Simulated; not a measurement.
A starting guess for ZrSi2:

```yaml
crystal:
  lattice:
    - [0.00000, 3.23102, 3.23102]
    - [3.23102, 0.00000, 3.23102]
    - [3.23102, 3.23102, 0.00000]
  atoms:
    - { symbol: Zr, position: [0.00000, 0.00000, 0.00000] }
    - { symbol: Si, position: [0.25000, 0.25000, 0.25000] }
    - { symbol: Si, position: [0.75000, 0.75000, 0.75000] }
```

Question: What pressure does PBE (plane waves, PAW) find here?

Answer: -5.4 GPa.

Question: Cell and atoms are relaxed under the start's symmetry. What changes?

Answer: The volume shrinks by 7.7 % and the energy changes by -31 meV/atom; space group Fm-3m. Structure at the end of this first relaxation, on a coarse k-mesh:
```yaml
crystal:
  lattice:
    - [0.00000, 3.14634, 3.14634]
    - [3.14634, 0.00000, 3.14634]
    - [3.14634, 3.14634, 0.00000]
  atoms:
    - { symbol: Zr, position: [0.00000, 0.00000, 0.00000] }
    - { symbol: Si, position: [0.25000, 0.25000, 0.25000] }
    - { symbol: Si, position: [0.75000, 0.75000, 0.75000] }
```

The cell is a constructed one: a structure type filled with these elements; neither database checked (COD, Materials Project) lists it. COD files the formula under space group No. 63, so this cell is another polymorph or a model. Whether it is the stable phase at ambient conditions was not checked. The cell was relaxed with PBE under the symmetry of its start; whether a distortion lowers the energy is not shown. No spin polarisation was allowed.

Potentials: the later of the program's two PAW sets.
